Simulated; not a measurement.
A run. Input:

Input:
```yaml
crystal:
  lattice:
    - [3.0572407141, 0.0, 0.0]
    - [-1.5286203571, 2.6476481239, 0.0]
    - [0.0, 0.0, 7.003995]
  atoms:
    - { symbol: Ni, position: [0.7198, 0.0, 0.6666666667], spin: 2.0 }
    - { symbol: Ni, position: [0.0, 0.7198, 0.3333333333], spin: 2.0 }
    - { symbol: Ni, position: [0.2802, 0.2802, 0.0], spin: 2.0 }
    - { symbol: O, position: [0.4889, 0.0, 0.1666666667], spin: 0.0 }
    - { symbol: O, position: [0.0, 0.4889, 0.8333333333], spin: 0.0 }
    - { symbol: O, position: [0.5111, 0.5111, 0.5], spin: 0.0 }
kpoints:
  mp_grid: { grid: [9, 9, 4] }
basis: { xc_grid: 2 }
hamiltonian:
  xc: pbe
  pseudopotentials: { kind: paw }
magnetization: { spin_polarized: true }
scf:
  occupations: { method: gaussian, width: 0.05 }
relax:
  f_tol: 0.02
  max_steps: 150
  cell: {}
output: { eigenvalues: true, populations: true }
```

Output (shortened):

```
Pseudopotential: Ni, paw, valence charge 18
Pseudopotential: O, paw, valence charge 6
Functional definition: PBE
Crystal: 6 atoms, lattice volume = 56.694 Å³
Basis set: ecut = 420 eV, 1115 PW (Γ), exchange–correlation on 48×48×96 points (8 copies of the dense FFT grid, shifted against one another)
Bands: 47, of which v1, the nominal top of the filled ones, is band 36 counted from 1 (35 counted from 0)
Symmetry: 6 space group operations
Space group: P3221 (ITA 154), of the structure as read, at distance tolerance 3.8e-5 Å
k-points: 43 of 324 (time reversal used)
Starting moments: Σ|m| = 6 μB on 3 of 6 sites
Mixer restart at iter 1: flushing history
spin=Collinear: Kerker preconditioning applied to the charge; magnetization (m = ρ↑ − ρ↓) channel mixes plain (no charge-response kernel on spin).
Mixer restart at iter 5: flushing history
SCF 1 converged in 15 iterations: F = -19215.879458 eV  dr2 = 2.59e-10
relax step   1: F+E_penalty+E_count = -19215.87945779 eV  Δ(F+E_penalty+E_count) = +0.000e0 eV  max|allowed force component| = 1.898e0 eV/Å  Δτ_max = 0.0000 Å  P = +18.725 GPa  Ω = 56.694 Å³  (15 SCF iters, dr2 threshold 1.00e-7 eV, accepted)
Crystal: 6 atoms, lattice volume = 58.232 Å³
Starting moments: Σ|m| = 6 μB on 3 of 6 sites; this step starts from the density that it was given
spin=Collinear: Kerker preconditioning applied to the charge; magnetization (m = ρ↑ − ρ↓) channel mixes plain (no charge-response kernel on spin).
Mixer restart at iter 4: flushing history
SCF 2 converged in 11 iterations: F = -19216.174427 eV  dr2 = 3.08e-8
relax step   2: F+E_penalty+E_count = -19216.17442653 eV  Δ(F+E_penalty+E_count) = -2.950e-1 eV  max|allowed force component| = 1.292e0 eV/Å  Δτ_max = 0.0329 Å  P = +9.251 GPa  Ω = 58.232 Å³  energy of the carried Pulay correction = -6.852e-3 eV  (11 SCF …
Crystal: 6 atoms, lattice volume = 58.377 Å³
spin=Collinear: Kerker preconditioning applied to the charge; magnetization (m = ρ↑ − ρ↓) channel mixes plain (no charge-response kernel on spin).
Mixer restart at iter 6: flushing history
SCF 3 converged in 13 iterations: F = -19216.567038 eV  dr2 = 1.66e-8
relax step   3: F+E_penalty+E_count = -19216.56703775 eV  Δ(F+E_penalty+E_count) = -3.926e-1 eV  max|allowed force component| = 4.892e-1 eV/Å  Δτ_max = 0.1138 Å  P = -0.325 GPa  Ω = 58.377 Å³  energy of the carried Pulay correction = -7.487e-3 eV  (13 SCF …
Crystal: 6 atoms, lattice volume = 54.944 Å³
Basis set: ecut = 420 eV, 1043 PW (Γ), exchange–correlation on 48×48×96 points (8 copies of the dense FFT grid, shifted against one another)
spin=Collinear: Kerker preconditioning applied to the charge; magnetization (m = ρ↑ − ρ↓) channel mixes plain (no charge-response kernel on spin).
Mixer restart at iter 4: flushing history
Mixer restart at iter 5: flushing history
SCF 4 converged in 15 iterations: F = -19216.805082 eV  dr2 = 1.50e-8
relax step   4: F+E_penalty+E_count = -19216.80508162 eV  Δ(F+E_penalty+E_count) = -2.380e-1 eV  max|allowed force component| = 3.553e-1 eV/Å  Δτ_max = 0.2000 Å  P = +6.201 GPa  Ω = 54.944 Å³  energy of the carried Pulay correction = +8.023e-3 eV  (15 SCF …
Crystal: 6 atoms, lattice volume = 56.285 Å³
Basis set: ecut = 420 eV, 1057 PW (Γ), exchange–correlation on 48×48×96 points (8 copies of the dense FFT grid, shifted against one another)
spin=Collinear: Kerker preconditioning applied to the charge; magnetization (m = ρ↑ − ρ↓) channel mixes plain (no charge-response kernel on spin).
SCF 5 converged in 10 iterations: F = -19217.028545 eV  dr2 = 2.69e-9
relax step   5: F+E_penalty+E_count = -19217.02854543 eV  Δ(F+E_penalty+E_count) = -2.235e-1 eV  max|allowed force component| = 2.504e-2 eV/Å  Δτ_max = 0.2000 Å  P = -0.216 GPa  Ω = 56.285 Å³  energy of the carried Pulay correction = +1.853e-3 eV  (10 SCF …
Crystal: 6 atoms, lattice volume = 56.225 Å³
SCF 6 converged in 7 iterations: F = -19217.032749 eV  dr2 = 1.24e-7
relax step   6: F+E_penalty+E_count = -19217.03274874 eV  Δ(F+E_penalty+E_count) = -4.203e-3 eV  max|allowed force component| = 1.606e-3 eV/Å  Δτ_max = 0.0106 Å  P = +0.038 GPa  Ω = 56.225 Å³  energy of the carried Pulay correction = +2.124e-3 eV  (7 SCF …
Crystal: 6 atoms, lattice volume = 56.225 Å³
Basis set: ecut = 420 eV, 1057 PW (Γ), exchange–correlation on 40×40×100 points (8 copies of the dense FFT grid, shifted against one another)
SCF 7 converged in 9 iterations: F = -19217.034687 eV  dr2 = 1.67e-12
relax step   7: F+E_penalty+E_count = -19217.03468718 eV  Δ(F+E_penalty+E_count) = -1.938e-3 eV  max|allowed force component| = 1.638e-3 eV/Å  Δτ_max = 0.0000 Å  P = +0.076 GPa  Ω = 56.225 Å³  stress off target by 4.59e-1 GPa  SCF on the basis re-selected at …
Crystal: 6 atoms, lattice volume = 56.244 Å³
SCF 8 converged in 4 iterations: F = -19217.034919 eV  dr2 = 3.96e-7
relax step   8: F+E_penalty+E_count = -19217.03491935 eV  Δ(F+E_penalty+E_count) = -2.322e-4 eV  max|allowed force component| = 4.996e-4 eV/Å  Δτ_max = 0.0003 Å  P = +0.013 GPa  Ω = 56.244 Å³  energy of the carried Pulay correction = -8.137e-5 eV  (4 SCF …
Crystal: 6 atoms, lattice volume = 56.244 Å³
SCF 9 converged in 8 iterations: F = -19217.035066 eV  dr2 = 2.23e-12
relax step   9: F+E_penalty+E_count = -19217.03506578 eV  Δ(F+E_penalty+E_count) = -1.464e-4 eV  max|allowed force component| = 4.691e-4 eV/Å  Δτ_max = 0.0000 Å  P = +0.019 GPa  Ω = 56.244 Å³  stress off target by 7.03e-2 GPa  SCF on the basis re-selected at …
Crystal: 6 atoms, lattice volume = 56.251 Å³
SCF 10 converged in 5 iterations: F = -19217.035044 eV  dr2 = 8.46e-9
relax step  10: F+E_penalty+E_count = -19217.03504375 eV  Δ(F+E_penalty+E_count) = +2.203e-5 eV  max|allowed force component| = 4.467e-5 eV/Å  Δτ_max = 0.0001 Å  P = -0.001 GPa  Ω = 56.251 Å³  energy of the carried Pulay correction = -2.802e-5 eV  (5 SCF …
Crystal: 6 atoms, lattice volume = 56.251 Å³
SCF 11 converged in 8 iterations: F = -19217.035168 eV  dr2 = 9.11e-13
relax step  11: F+E_penalty+E_count = -19217.03516803 eV  Δ(F+E_penalty+E_count) = -1.243e-4 eV  max|allowed force component| = 7.809e-5 eV/Å  Δτ_max = 0.0000 Å  P = -0.002 GPa  Ω = 56.251 Å³  stress off target by 4.22e-3 GPa  SCF on the basis re-selected at …
the relaxation's final electronic state is not compared with the one that a single-point calculation of its input finds at the relaxed geometry …
WARN: an SCF from ferrimagnetic starting moments (2.00, 2.00, -2.00, 0.00, 0.00, 0.00 Bohr magnetons, atom by atom) was not made, by what the run has read of …
SCF converged after 8 iterations
Magnetization: 5.4570 μB (38.7285 up, 33.2715 down)
Absolute magnetization: 5.4816 μB (∫|ρ↑−ρ↓|, with the PAW one-centre terms)
Spin contamination: 0.0177 ħ² per cell (⟨S²⟩ above its minimum at these occupations)
Per-site moments (μB) at R_I (Å): [(1.4662816827904355, 0.8697902147505482), (1.4662816827904355, 0.8697902147505479), (1.466281682790435, 0.8697902147505482), (0.29710653197645315, 0.8697902147505482), (0.2971065319764531, 0.8697902147505482), …
Free energy (F): -19217.035168 eV
Harris-Foulkes:  -19217.035168 eV  (|F-HF|=3.64e-12)
Internal energy: -19217.031801 eV  (E = F + TS)
E sigma→0 (E₀):  -19217.033484 eV
Entropy (-TS):   -0.003367 eV (-0.561 meV/atom)
Fermi energy:    13.847036 eV
--- Per-component energies (eV) ---
  E_band       = -1018.759516
  E_kinetic    = 1352.714028
  E_local      = -12142.444120  (includes V_loc(G=0)·N_el)
  E_nonlocal   = 2077.954341
  E_hartree    = 4997.332609
  E_xc         = -467.004452
  E_vxc        = -598.963661  (∫ρ·V_xc dr)
  E_paw        = -5376.265258  (= ΣΔE_a)
  E_vpaw       = -1702.694255  (= ΣTr[D̂ρ^β])
  E_aug_tail   = 0.008871  (compensation charges beyond the density's cutoff)
  E_ewald      = -9659.327820
  E_smearing   = -0.003367  (= −TS)
  E_closure    =  0.000000  (closes the sum)
  Σ components = -19217.035168   (vs F -19217.035168, Δ=0.00e0)
--- Forces (eV/Å), atoms counted from 1 ---
  atom   1  Ni    -0.00007809     0.00000000     0.00000000
  atom   2  Ni     0.00003905    -0.00006763     0.00000000
  atom   3  Ni     0.00003905     0.00006763     0.00000000
  atom   4  O     -0.00001380     0.00000000     0.00000000
  atom   5  O      0.00000690    -0.00001195     0.00000000
  atom   6  O      0.00000690     0.00001195     0.00000000
  max |Σ_I F_I| component: 0.0 eV/Å
--- Stress (GPa, compression-positive) ---
       -0.004222       0.000000       0.000000
        0.000000      -0.004222       0.000000
        0.000000       0.000000       0.003938
  P = ⅓ Tr σ = -0.0015 GPa (-0.015 kbar)
--- Band table (eV; the first three rows and the last of 86) ---
  k-point 0 ↑: bands = ["-90.5836", "-90.5819", "-90.5819", "-50.9797", "-50.9797", "-50.9628", "-50.9628", "-50.9628", "-50.9628", "-50.9600", "-50.9600", "-50.9599", "-6.2903", "-5.3537", "-5.3537", "6.7886", "6.7886", "8.4177", "8.4178", "8.4178", …
  k-point 1 ↑: bands = ["-90.5834", "-90.5824", "-90.5814", "-50.9846", "-50.9731", "-50.9634", "-50.9634", "-50.9618", "-50.9618", "-50.9617", "-50.9602", "-50.9602", "-6.2150", "-5.6915", "-5.0850", "6.0864", "7.8209", "8.1536", "8.1536", "8.8433", …
  k-point 2 ↑: bands = ["-90.5830", "-90.5830", "-90.5813", "-50.9863", "-50.9665", "-50.9665", "-50.9637", "-50.9637", "-50.9609", "-50.9609", "-50.9609", "-50.9609", "-6.0019", "-6.0019", "-4.9812", "5.8355", "8.0640", "8.0640", "9.0290", "9.0290", …
  k-point 42 ↓: bands = ["-88.6947", "-88.6947", "-88.6947", "-49.1429", "-49.1429", "-49.1429", "-49.1359", "-49.1359", "-49.1359", "-49.1273", "-49.1273", "-49.1273", "-4.3437", "-4.3437", "-4.3437", "7.4500", "7.4500", "7.4500", "8.5144", "8.5144", …
--- Relaxed structure (8 steps of the walk, 8 accepted, 3 SCFs on fresh bases) ---
  F+E_penalty+E_count = -19217.03516803 eV   max|allowed force component| = 7.809e-5 eV/Å   (the final SCF, on the basis selected at the relaxed cell)
  cell:  # Å, volume = 56.2507 Å³
    - [2.9819323293790414, 2.815637338808767e-11, 3.586123521453928e-18]
    - [-1.490966164713905, 2.582429149594278, 0.0]
    - [8.21564069117718e-18, 4.743302364719832e-18, 7.304694583759016]
  atoms:
    - { symbol: Ni, position: [0.6666713470783205, 0.0, 0.6666666666666666] }
    - { symbol: Ni, position: [1.6530894707878746e-16, 0.6666713470783208, 0.33333333333333337] }
    - { symbol: Ni, position: [0.33332865292167924, 0.33332865292167935, 1.486490760544569e-18] }
    - { symbol: O, position: [0.6666660683373445, 1.2091214025095567e-17, 0.16666666666666666] }
    - { symbol: O, position: [-1.1408356899998072e-16, 0.6666660683373445, 0.8333333333333334] }
    - { symbol: O, position: [0.33333393166265524, 0.3333339316626553, 0.49999999999999994] }
--- Löwdin populations: 6 sites ---
  site symbol       q [e]    m [muB]
     0     Ni     16.9351     1.4450
     1     Ni     16.9351     1.4450
     2     Ni     16.9351     1.4450
     3      O      6.9528     0.3741
     4      O      6.9528     0.3741
     5      O      6.9528     0.3741
  spilling = 0.004670 (of n_electrons = 72.000000)
```

Cost: around 4 core-minutes (rough) on shared cores.

The start is a hypothetical cinnabar-type cell of NiO. It relaxes to rock salt (Fm-3m), here in a hexagonal cell of three formula units. The symmetry of the start (P3221) was held in the PBE relaxation. The run shown is ferromagnetic and has no gap. It isn't the ground state: at the relaxed geometry, an antiferromagnetic order in a doubled cell is lower in energy in PBE and has a gap. Textbook magnetic order: antiferromagnetic. No Hubbard U is applied.

Potentials: the later of the program's two PAW sets.

The program is a plane-wave DFT code.
